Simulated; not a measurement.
AlGa₃As₄:
Space group P-4m2 (No. 115); a = 4.0625 Å, b = 4.0625 Å, c = 11.4662 Å, α = 90.00°, β = 90.00°, γ = 90.00°

```csv
atom,site,symmetry,x,y,z
Ga,2e,2mm.,0.0000,0.0000,0.2503
As,2g,2mm.,0.0000,0.5000,0.1251
Ga,1b,-4m2,0.5000,0.5000,0.0000
As,2g,2mm.,0.5000,0.0000,0.3759
Al,1c,-4m2,0.5000,0.5000,0.5000
```

Relaxed at zero pressure with PBE in a plane-wave PAW code.

Problem. The volume is raised by 9 % and shape and atoms relax at that volume. What pressure results, and how do the axes share the change?

Solution. -4.3 GPa; a 2.9 %, b 2.9 %, c 3.0 %; the energy rises by 32 meV/atom.

Problem. The gap sampled on the k-mesh is 0.53 eV before. And after?

Solution. 0.00 eV.

Problem. Give the new structure.

Solution. 
Space group P-4m2 (No. 115); a = 4.180 Å, b = 4.180 Å, c = 11.808 Å, α = 90.00°, β = 90.00°, γ = 90.00°

```json
[
 {"atom": "Ga", "site": "2e", "symmetry": "2mm.", "x": "0.0000", "y": "0.0000", "z": "0.2507"},
 {"atom": "As", "site": "2g", "symmetry": "2mm.", "x": "0.0000", "y": "0.5000", "z": "0.1254"},
 {"atom": "Ga", "site": "1b", "symmetry": "-4m2", "x": "0.5000", "y": "0.5000", "z": "0.0000"},
 {"atom": "As", "site": "2g", "symmetry": "2mm.", "x": "0.5000", "y": "0.0000", "z": "0.3765"},
 {"atom": "Al", "site": "1c", "symmetry": "-4m2", "x": "0.5000", "y": "0.5000", "z": "0.5000"}
]
```

The phase is kept; no other phase was compared at this pressure.

The start of the workflow was typed in or built on a structure type; neither database checked (COD, Materials Project) lists it. Whether it is the stable phase at ambient conditions was not checked. Symmetry was held in the PBE relaxation; its stability against distortions is not shown here. Spin–orbit coupling is left out wherever it is not named.

Potentials: the earlier of the program's two PAW sets.
